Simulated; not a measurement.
# InP2 and its competing phases

Theory: DFT PBE, scalar-relativistic, plane waves, PAW. Settings: cutoff 420 eV, Γ-centred meshes spaced at most about 0.3 Å⁻¹, and about 0.25 Å⁻¹ or finer for metals (2π included), Gaussian smearing. No spin polarisation.

The zero of energy is the elements' standard structures at the same level; no fitted shifts are applied. The references include black phosphorus.

All energies are static (0 K, no zero-point motion). In InP2 C2/m an odd number of electrons in the primitive cell allows no gap without spin; a larger cell or a magnetic state could open one. The reference form of P is held partly by dispersion forces, which this level lacks.

The competitors are the elements and 2 reference phases of this chemical system (from databases or known types: InP, InP3), relaxed at the same level; other known phases may be missing.

The candidate was reached from: 5-, 6-connected net, elements by coordination.

```cif
data_structure
_symmetry_space_group_name_H-M 'P 1'
_symmetry_Int_Tables_number 1
_cell_length_a 4.5642
_cell_length_b 4.5642
_cell_length_c 4.9023
_cell_angle_alpha 94.636
_cell_angle_beta 94.636
_cell_angle_gamma 42.115
_cell_volume 68.23
loop_
_atom_site_label
_atom_site_type_symbol
_atom_site_fract_x
_atom_site_fract_y
_atom_site_fract_z
_atom_site_occupancy
In1 In 0.00000 0.00000 0.00000 1
P1 P 0.25619 0.25619 0.65147 1
P2 P 0.74381 0.74381 0.34853 1
```

The lowest competing mixture at this composition:

| phase | space group | source | share of atoms | ΔE_f (eV/atom) |
| --- | --- | --- | --- | --- |
| P | - | element | 0.3333 | -0.0005 |
| InP | F-43m (No. 216) | Materials Project | 0.6667 | -0.245 |

The lowest database cell of P (-0.0005) lies slightly below the reference, hence the non-zero entry.

**Question.** What are the hull's energy here, the candidate's formation energy and its margin?

**Answer.** The hull lies at -0.164 eV/atom, the weighted sum of the last column. The candidate has 0.063 eV/atom, which is 0.23 eV/atom above it. The candidate matches no cell in the subsets of the Crystallography Open Database and the Materials Project at hand. A phase this far over the hull is unlikely to be made. It holds P–P chains (shortest 2.21 Å).
